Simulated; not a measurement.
**CuSn: phonons across the zone**

The calculation used an electronic-structure code, DFT PBEsol, scalar-relativistic, plane waves, PAW. Cutoff 420 eV, 12×12×8 k-points (Γ-centred), Fermi-Dirac smearing of 0.15 eV. No spin polarisation. Phonons by linear response, acoustic sum rule imposed.

Relaxed structure:
```
CELL_PARAMETERS angstrom
4.11990 0.00000 0.00000
-2.05995 3.56794 0.00000
0.00000 0.00000 4.98225
ATOMIC_POSITIONS crystal
Cu 0.00000 0.00000 0.00000
Cu 0.00000 0.00000 0.50000
Sn 0.33333 0.66667 0.25000
Sn 0.66667 0.33333 0.75000
```

In a metal, frequencies and elastic constants depend on the k mesh and the smearing, soft modes and shear constants most. Some empty bands missed the eigensolver's threshold. Spin–orbit coupling is left out, which matters for heavy elements.

Force constants from linear response on a 3×3×2 q mesh.

(1) Is the structure dynamically stable on this mesh?

(2) Give the frequencies (cm⁻¹; i marks imaginary ones) at the irreducible q points, in fractions of the reciprocal vectors.

## Answers

(1) Yes, on this mesh: no mode is imaginary.

(2)
```json
{"q": "0.000 0.000 0.000", "star": "1", "frequencies": "0 0 0 115 115 117 129 129 132 185 185 235"}
{"q": "0.000 0.000 -0.500", "star": "1", "frequencies": "70 70 70 70 107 107 167 167 167 167 185 185"}
{"q": "0.000 0.333 0.000", "star": "6", "frequencies": "38 66 96 101 111 120 124 136 163 173 189 242"}
{"q": "0.000 0.333 -0.500", "star": "6", "frequencies": "71 71 73 73 112 112 163 163 170 170 193 193"}
{"q": "0.333 0.333 0.000", "star": "2", "frequencies": "74 74 90 90 102 117 132 160 160 179 179 245"}
{"q": "0.333 0.333 -0.500", "star": "2", "frequencies": "77 77 97 97 113 113 148 148 184 184 195 195"}
```

Cost: 1 run of about 27 core-minutes, on Intel Xeon 6975P-C (Granite Rapids) (shared hosts).